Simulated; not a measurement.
Input file for the unnamed code:

Unnamed-code input:
```yaml
crystal:
  lattice:
    - [0.0, 3.0055532425, 3.0055532425]
    - [3.0055532425, 0.0, 3.0055532425]
    - [3.0055532425, 3.0055532425, 0.0]
  atoms:
    - { symbol: Al, position: [0.25, 0.25, 0.25] }
    - { symbol: Al, position: [0.75, 0.75, 0.75] }
    - { symbol: Au, position: [0.0, 0.0, 0.0] }
kpoints:
  mp_grid: { grid: [12, 12, 12] }
hamiltonian:
  xc: r2scan
  pseudopotentials: { kind: paw }
scf:
  occupations: { method: gaussian, width: 0.1 }
relax:
  f_tol: 0.01
  max_steps: 60
  cell: { stress_tol: 0.015 }
output: { eigenvalues: true }
```

Output (shortened):

```
Relaxation: its limit of steps is 60 (relax.max_steps)
Pseudopotentials: kind: paw
Pseudopotential: Al, paw, valence charge 3
Pseudopotential: Au, paw, valence charge 19
Functional definition: r2SCAN
Crystal: 3 atoms, lattice volume = 54.300 Å³
Basis set: ecut = 500 eV, 1411 PW (Γ), exchange–correlation on 128×128×128 points (64 copies of the dense FFT grid, shifted against one another)
Bands: 17, of which v1, the nominal top of the filled ones, is band 13 counted from 1 (12 counted from 0)
Symmetry: 48 space group operations
Space group: Fm-3m (ITA 225), of the structure as read, at distance tolerance 3.8e-5 Å
k-points: 72 of 1728
PAW frozen core: Al, regenerated for the run's functional
PAW frozen core: Au, regenerated for the run's functional
Initial wavefunctions: pseudopotential atomic-orbital guess
Eigensolver: davidson
Functional: x = r2scan, c = r2scan; τ floored in thin density (d = 2e-4 eV/Å³)
SCF iter   1: F=—  HF=-14245.754065 eV  |F-HF|=—  |Δ(HF+E_count)|=         —  Δρ=8.69e-3  dr2=6.56e-2  dr2_τ=3.71e-2  ethr=1.77e-3  ⟨swp⟩=5.6  Hψ=6349  notcnv=0
all-band conjugate gradients solve this SCF's bands
preconditioner: auto → Kerker (q_TF=auto, 2.397 Å⁻¹)
SCF iter   2: F=—  HF=-14245.781752 eV  |F-HF|=—  |Δ(HF+E_count)|=   2.77e-2  Δρ=2.75e-3  dr2=7.05e-3  dr2_τ=1.58e-3  ethr=2.62e-4  ⟨swp⟩=2.4  Hψ=2566  notcnv=0  defer=30
SCF iter   3: F=—  HF=-14245.780967 eV  |F-HF|=—  |Δ(HF+E_count)|=   7.85e-4  Δρ=1.56e-3  dr2=1.51e-3  dr2_τ=5.58e-5  ethr=2.82e-5  ⟨swp⟩=2.1  Hψ=1780  notcnv=0  defer=30
SCF iter   4: F=—  HF=-14245.780778 eV  |F-HF|=—  |Δ(HF+E_count)|=   1.89e-4  Δρ=3.30e-4  dr2=6.69e-5  dr2_τ=2.43e-6  ethr=6.05e-6  ⟨swp⟩=2.4  Hψ=2051  notcnv=0  defer=30
SCF iter   5: F=—  HF=-14245.780779 eV  |F-HF|=—  |Δ(HF+E_count)|=   5.80e-7  Δρ=6.92e-5  dr2=1.34e-6  dr2_τ=4.47e-8  ethr=2.68e-7  ⟨swp⟩=2.1  Hψ=1811  notcnv=0  defer=30
SCF iter   6: F=-14245.780779 eV  HF=-14245.780779 eV  |F-HF|=1.17e-8  |Δ(HF+E_count)|=   1.88e-7  Δρ=1.11e-5  dr2=4.10e-8  dr2_τ=2.00e-9  ethr=4.00e-10  ⟨swp⟩=7.4  Hψ=6479  notcnv=0
SCF 1 converged in 6 iterations: F = -14245.780779 eV  dr2 = 4.10e-8
relax step   1: F+E_penalty+E_count = -14245.78077923 eV  Δ(F+E_penalty+E_count) = +0.000e0 eV  max|allowed force component| = 2.467e-17 eV/Å  Δτ_max = 0.0000 Å  P = -0.057 GPa  Ω = 54.300 Å³  (6 SCF iters, dr2 threshold 1.00e-7 eV, accepted)
density extrapolation: transplant  |δρ|_rms = 5.220e-2 e/Å³  SAD shift = 6.149e-4 e/Å³
Crystal: 3 atoms, lattice volume = 54.264 Å³
Initial density: handed on by an earlier stage of this run
Initial wavefunctions: those handed on with the density
iter 1 solved again at ethr=1.88e-8 eV; its pass at ethr=3.10e-3 eV (dr2=4.69e-6 eV) is discarded
SCF iter   1: F=—  HF=-14245.780779 eV  |F-HF|=—  |Δ(HF+E_count)|=         —  Δρ=8.53e-5  dr2=6.17e-6  dr2_τ=1.30e-5  ethr=1.88e-8  ⟨swp⟩=2.0  Hψ=6961  notcnv=0
preconditioner: auto → Kerker (q_TF=auto, 2.398 Å⁻¹)
SCF iter   2: F=—  HF=-14245.780790 eV  |F-HF|=—  |Δ(HF+E_count)|=   1.16e-5  Δρ=3.85e-5  dr2=7.80e-7  dr2_τ=1.37e-7  ethr=1.88e-8  ⟨swp⟩=2.3  Hψ=1876  notcnv=0
SCF iter   3: F=—  HF=-14245.780790 eV  |F-HF|=—  |Δ(HF+E_count)|=   8.46e-8  Δρ=1.61e-5  dr2=1.08e-7  dr2_τ=1.30e-8  ethr=3.12e-9  ⟨swp⟩=1.8  Hψ=1704  notcnv=0
SCF iter   4: F=-14245.780790 eV  HF=-14245.780790 eV  |F-HF|=5.95e-10  |Δ(HF+E_count)|=   1.04e-8  Δρ=2.64e-6  dr2=3.63e-9  dr2_τ=9.91e-11  ethr=3.28e-11  ⟨swp⟩=3.1  Hψ=5157  notcnv=0
SCF 2 converged in 4 iterations: F = -14245.780790 eV  dr2 = 3.63e-9
relax step   2: F+E_penalty+E_count = -14245.78079023 eV  Δ(F+E_penalty+E_count) = -1.100e-5 eV  max|allowed force component| = 8.943e-17 eV/Å  Δτ_max = 0.0000 Å  P = +0.023 GPa  Ω = 54.264 Å³  energy of the carried Pulay correction = +7.053e-6 eV  (4 SCF iters, dr2 threshold 8.20e-9 eV, accepted)
density extrapolation: transplant  |δρ|_rms = 5.223e-2 e/Å³  SAD shift = 1.749e-4 e/Å³
Crystal: 3 atoms, lattice volume = 54.274 Å³
iter 1 solved again at ethr=1.42e-9 eV; its pass at ethr=3.10e-3 eV (dr2=3.55e-7 eV) is discarded
SCF iter   1: F=—  HF=-14245.780788 eV  |F-HF|=—  |Δ(HF+E_count)|=         —  Δρ=2.47e-5  dr2=4.80e-7  dr2_τ=1.03e-6  ethr=1.42e-9  ⟨swp⟩=2.0  Hψ=6965  notcnv=0
preconditioner: auto → Kerker (q_TF=auto, 2.398 Å⁻¹)
SCF iter   2: F=—  HF=-14245.780789 eV  |F-HF|=—  |Δ(HF+E_count)|=   8.86e-7  Δρ=9.28e-6  dr2=4.38e-8  dr2_τ=1.14e-8  ethr=1.42e-9  ⟨swp⟩=2.3  Hψ=1895  notcnv=0
SCF iter   3: F=—  HF=-14245.780789 eV  |F-HF|=—  |Δ(HF+E_count)|=   6.51e-9  Δρ=3.94e-6  dr2=5.30e-9  dr2_τ=7.81e-10  ethr=1.75e-10  ⟨swp⟩=2.0  Hψ=1784  notcnv=0
SCF iter   4: F=-14245.780789 eV  HF=-14245.780789 eV  |F-HF|=4.00e-11  |Δ(HF+E_count)|=  3.18e-10  Δρ=5.78e-7  dr2=9.11e-11  dr2_τ=4.72e-12  ethr=5.19e-12  ⟨swp⟩=4.7  Hψ=4268  notcnv=0
SCF 3 converged in 4 iterations: F = -14245.780789 eV  dr2 = 9.11e-11
relax step   3: F+E_penalty+E_count = -14245.78078896 eV  Δ(F+E_penalty+E_count) = +1.266e-6 eV  max|allowed force component| = 4.318e-17 eV/Å  Δτ_max = 0.0000 Å  P =  0.000 GPa  Ω = 54.274 Å³  energy of the carried Pulay correction = +5.047e-6 eV  (4 SCF iters, dr2 threshold 1.30e-9 eV, accepted)
Crystal: 3 atoms, lattice volume = 54.274 Å³
Initial wavefunctions: pseudopotential atomic-orbital guess (no wavefunctions were taken with the density)
iter 1 solved again at ethr=1.14e-8 eV; its pass at ethr=3.10e-3 eV (dr2=2.85e-6 eV) is discarded
SCF iter   1: F=—  HF=-14245.780782 eV  |F-HF|=—  |Δ(HF+E_count)|=         —  Δρ=1.48e-6  dr2=2.43e-10  dr2_τ=8.77e-10  ethr=1.14e-8  ⟨swp⟩=4.4  Hψ=10562  notcnv=0
preconditioner: auto → Kerker (q_TF=auto, 2.398 Å⁻¹)
SCF iter   2: F=—  HF=-14245.780781 eV  |F-HF|=—  |Δ(HF+E_count)|=   5.53e-7  Δρ=7.61e-7  dr2=6.92e-11  dr2_τ=5.94e-11  ethr=1.00e-12  ⟨swp⟩=3.0  Hψ=2595  notcnv=0
SCF iter   3: F=—  HF=-14245.780781 eV  |F-HF|=—  |Δ(HF+E_count)|=  7.28e-11  Δρ=2.94e-7  dr2=1.45e-11  dr2_τ=6.56e-12  ethr=1.00e-12  ⟨swp⟩=1.0  Hψ=1224  notcnv=0
SCF iter   4: F=-14245.780781 eV  HF=-14245.780781 eV  |F-HF|=0.00e0  |Δ(HF+E_count)|=  1.09e-11  Δρ=4.36e-8  dr2=1.46e-12  dr2_τ=1.98e-13  ethr=1.00e-12  ⟨swp⟩=4.7  Hψ=5644  notcnv=0
SCF 4 converged in 4 iterations: F = -14245.780781 eV  dr2 = 1.46e-12
relax step   4: F+E_penalty+E_count = -14245.78078128 eV  Δ(F+E_penalty+E_count) = +7.689e-6 eV  max|allowed force component| = 2.197e-17 eV/Å  Δτ_max = 0.0000 Å  P =  0.000 GPa  Ω = 54.274 Å³  stress off target by 3.62e-5 GPa  SCF on the basis re-selected at this cell (its energy is not comparable with the rows above)  (4 SCF iters)
basis re-selected at this cell: Δ(F+E_penalty+E_count) = +7.689e-6 eV, ΔP =  0.000 GPa vs the last step
the relaxation is at rest under the 48 symmetry operations that the run kept from its start: a minimum is not shown …
SCF converged after 4 iterations
Stability not checked (too_few_readings)
Free energy (F): -14245.780781 eV
Harris-Foulkes:  -14245.780781 eV  (|F-HF|=0.00e0)
Internal energy: -14245.776118 eV  (E = F + TS)
E sigma→0 (E₀):  -14245.778450 eV
Entropy (-TS):   -0.004663 eV (-1.554 meV/atom)
Fermi energy:    11.125011 eV
--- Per-component energies (eV) ---
  E_band       = -396.847853
  E_kinetic    = 650.393127
  E_local      = -2975.300682  (includes V_loc(G=0)·N_el)
  E_nonlocal   = 87.982082
  E_hartree    = 1282.950334
  E_xc         = -293.775774
  E_vxc        = -373.585934  (∫ρ·V_xc dr)
  E_paw        = -10673.570550  (= ΣΔE_a)
  E_vpaw       = -376.688010  (= ΣTr[D̂ρ^β])
  E_aug_tail   = 0.000713  (compensation charges beyond the density's cutoff)
  E_vtau       = 24.450140  (kinetic-family band-sum trace: ∫τ·v_τ [+ j·A + Jᵃ·Aᵃ] dr)
  E_ewald      = -2324.158828
  E_core_change = -0.296540  (= ΣΔE_core)
  E_smearing   = -0.004663  (= −TS)
  E_closure    = 0.000000  (closes the sum)
  Σ components = -14245.780781   (vs F -14245.780781, Δ=0.00e0)
  [band-id]    e_kinetic+e_local+e_nonlocal+2·e_hartree+e_vxc+e_vpaw+e_augmentation_tail+e_vtau = -396.847896   (vs E_band -396.847853, Δ=-4.35e-5)
--- Forces (eV/Å), atoms counted from 1 ---
  atom   1  Al     0.00000000     0.00000000     0.00000000
  atom   2  Al     0.00000000     0.00000000     0.00000000
  atom   3  Au     0.00000000     0.00000000     0.00000000
  max |Σ_I F_I| component: 4.63e-17 eV/Å
--- Stress (GPa, compression-positive) ---
       -0.000036       0.000000       0.000000
        0.000000      -0.000036       0.000000
        0.000000       0.000000      -0.000036
  P = ⅓ Tr σ =  0.0000 GPa ( 0.000 kbar)
  The stress holds the Pulay correction. Without it, at fixed plane waves, as pw.x and ABINIT print it: P = -0.0309 GPa
  The stress includes an estimate of the error left by incomplete SCF convergence (largest component 0.0000 GPa).
--- Band table (eV; the first three rows and the last of 72) ---
  k-point 0: bands = ["-98.3333", "-49.1121", "-49.1121", "-49.1121", "0.0557", "4.1988", "4.1988", "4.1988", "5.1976", "5.1976", "13.9716", "14.1655", "14.1655", "14.1655", "15.2846", "15.2846", "15.2846"]
  k-point 1: bands = ["-98.3333", "-49.1121", "-49.1121", "-49.1121", "0.1517", "4.1696", "4.2237", "4.2237", "5.1925", "5.1925", "12.6961", "13.7755", "13.7755", "14.0617", "15.7039", "15.7039", "16.3358"]
  k-point 2: bands = ["-98.3333", "-49.1124", "-49.1121", "-49.1121", "0.4344", "4.0962", "4.2886", "4.2886", "5.1859", "5.1859", "10.8137", "13.1310", "13.1310", "14.2195", "16.0915", "16.0915", "16.6832"]
  k-point 71: bands = ["-98.3333", "-49.1129", "-49.1129", "-49.1125", "3.7825", "3.7825", "4.4986", "4.5236", "5.0671", "5.6514", "6.9231", "6.9231", "8.8343", "15.5942", "15.5942", "16.7241", "16.8091"]
  band table: 17 of 17 bands, residual norms ≤ 1.0e-3 eV
--- Relaxed structure (3 steps of the walk, 3 accepted, 1 SCFs on fresh bases) ---
  F+E_penalty+E_count = -14245.78078128 eV   max|allowed force component| = 2.197e-17 eV/Å   (the final SCF, on the basis selected at the relaxed cell)
to start a new deck from the relaxed geometry:
  cell:  # Å, volume = 54.2742 Å³
    - [0.0, 3.005068978659723, 3.005068978659723]
    - [3.005068978659723, 0.0, 3.005068978659723]
    - [3.005068978659723, 3.005068978659723, 0.0]
  atoms:
    - { symbol: Al, position: [0.25, 0.25, 0.25] }
    - { symbol: Al, position: [0.7500000000000001, 0.7500000000000001, 0.7500000000000001] }
    - { symbol: Au, position: [0.0, 0.0, 0.0] }
```

Cost: about 17 core-seconds (a rough figure) on shared cores.

Symmetry was held in the r²SCAN relaxation. Scalar-relativistic: spin–orbit coupling is off unless named, which matters more the heavier the elements.

Potentials: the later of the program's two PAW sets.

The unnamed code is a plane-wave DFT program.
